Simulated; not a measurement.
CuI:
Space group P6₃mc (No. 186); a = b = 4.2999 Å, c = 7.0705 Å, α = β = 90.00°, γ = 120.00°

```json
[
 {"atom": "Cu", "site": "2b", "symmetry": "3m.", "x": "0.3333", "y": "0.6667", "z": "0.4991"},
 {"atom": "I", "site": "2b", "symmetry": "3m.", "x": "0.3333", "y": "0.6667", "z": "0.1261"}
]
```

Relaxed at zero pressure with DFT-HSE06 with PAW potentials.

Task: The volume is lowered by 9 % and shape and atoms relax at that volume. What pressure results, and how do the axes share the change?

Result: 4.4 GPa; a -3.3 %, b -3.3 %, c -2.7 %; the energy rises by 32 meV/atom.

Task: The gap sampled on the k-mesh is 2.64 eV before. And after?

Result: 2.84 eV.

Task: Give the new structure.

Result: 
Space group P6₃mc (No. 186); a = b = 4.1594 Å, c = 6.8764 Å, α = β = 90.00°, γ = 120.00°

```csv
atom,site,symmetry,x,y,z
Cu,2b,3m.,0.3333,0.6667,0.4983
I,2b,3m.,0.3333,0.6667,0.1269
```

The phase is kept; no other phase was compared at this pressure.

Space group P6_3mc (wurtzite). A made-up cell: these elements were put on the sites of a structure type; the Crystallography Open Database files this formula in space group No. 186, but the cells were not matched. It is not the phase usual at ambient conditions (space group No. 216). The HSE06 relaxation kept the symmetry of its start; whether a distortion lowers the energy is not shown. No spin polarisation was allowed. Scalar-relativistic: spin–orbit coupling is off unless named, which matters more the heavier the elements.

Potentials: the later of the program's two PAW sets.
